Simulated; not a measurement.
YbC (PbO-type structure)

Method: PBE+U (U_eff = 6 eV on Yb 4f), scalar-relativistic; collinear spin; PAW, 420 eV, Γ-centred 8×8×8 mesh, 0.05 eV Gaussian smearing. The datasets are the program's generated set soft_2.

```cif
data_structure
_symmetry_space_group_name_H-M 'P4/nmm:1'
_symmetry_Int_Tables_number 129
_cell_length_a 4.3065
_cell_length_b 4.3065
_cell_length_c 3.3173
_cell_angle_alpha 90.000
_cell_angle_beta 90.000
_cell_angle_gamma 90.000
_cell_volume 61.52
loop_
_atom_site_label
_atom_site_type_symbol
_atom_site_symmetry_multiplicity
_atom_site_Wyckoff_symbol
_atom_site_fract_x
_atom_site_fract_y
_atom_site_fract_z
_atom_site_occupancy
Yb1 Yb 2 c 0.50000 0.00000 0.34446 1
C1 C 2 a 0.00000 0.00000 0.00000 1
```

This is a trial structure made by placing the elements on a prototype's sites, so it needn't be the stable form.

Magnetic state: non-magnetic, site spin moments none.

The cell above was scaled in volume, and shape and atoms were relaxed at each volume within its symmetry. Energies are counted from the cell above.

The cell is relaxed to zero pressure at this level.

```csv
V (Å³/atom),ΔE (meV/atom),P from the stress (GPa)
14.535,10.47,4.34
14.765,5.25,2.96
15.073,1.14,1.33
15.381,0.00,-0.07
15.688,1.37,-1.28
15.996,4.86,-2.36
16.457,13.75,-3.77
16.919,26.33,-4.91
```

Q: Do the energies and the pressures agree? Compare −ΔE/ΔV between neighbouring points (1 meV/Å³ = 0.1602 GPa) with the mean of their pressures.

A: 
```json
{"interval (Å³/atom)": "14.53 to 14.77", "−ΔE/ΔV (GPa)": "3.6", "mean P (GPa)": "3.7"}
{"interval (Å³/atom)": "14.77 to 15.07", "−ΔE/ΔV (GPa)": "2.1", "mean P (GPa)": "2.1"}
{"interval (Å³/atom)": "15.07 to 15.38", "−ΔE/ΔV (GPa)": "0.6", "mean P (GPa)": "0.6"}
{"interval (Å³/atom)": "15.38 to 15.69", "−ΔE/ΔV (GPa)": "-0.7", "mean P (GPa)": "-0.7"}
{"interval (Å³/atom)": "15.69 to 16.00", "−ΔE/ΔV (GPa)": "-1.8", "mean P (GPa)": "-1.8"}
{"interval (Å³/atom)": "16.00 to 16.46", "−ΔE/ΔV (GPa)": "-3.1", "mean P (GPa)": "-3.1"}
{"interval (Å³/atom)": "16.46 to 16.92", "−ΔE/ΔV (GPa)": "-4.4", "mean P (GPa)": "-4.3"}
```
They differ by 0.04 GPa at most.

Q: What do the two routes give for V0, B0 and B0′?

A: A third-order Birch–Murnaghan fit of the energies: V0 = 15.37 Å³/atom, B0 = 66 GPa, B0′ = 5.5. A polynomial of P in ln V, with B = −dP/d ln V at P = 0: V0 = 15.36 Å³/atom, B0 = 66 GPa, B0′ = 5.9. B0′ isn't converged to its last digit.

B0·V0 = 66.2 GPa × 15.37 Å³ = 6.35 eV/atom sets the scale: near the minimum ΔE ≈ ½ B0 V0 x², with x = V/V0 − 1, and a pressure of 0.7 GPa squeezes the volume by about 1 %. At the ends of the curve: x = −5.4 % predicts 9.3 meV/atom and the run gives 10.5; x = +10.1 % predicts 32.4 meV/atom and the run gives 26.3. Compression costs more and expansion less than the parabola says, since the crystal stiffens as it shrinks; B0′ measures that.

Spin–orbit coupling, which matters for such heavy elements, is left out. The run wasn't fully tested for a lower electronic state. A U this large suits oxides and halides; in a less ionic compound it may overlocalise the f shell and swell the cell. The run is a metal.

Time and hardware: 8 of the runs behind this (inputs of 4 atoms) took 53 to 86 s of wall time each (median 76 s), on 2 threads of Arm Neoverse V1. Launch command: `dft run input.yaml --threads 2 --pin off --max-ram 2662MiB --backend cpu --events-out ev --progress --plain --runs-dir out`. The hosts were shared, so the times are rough. The program was a development build.
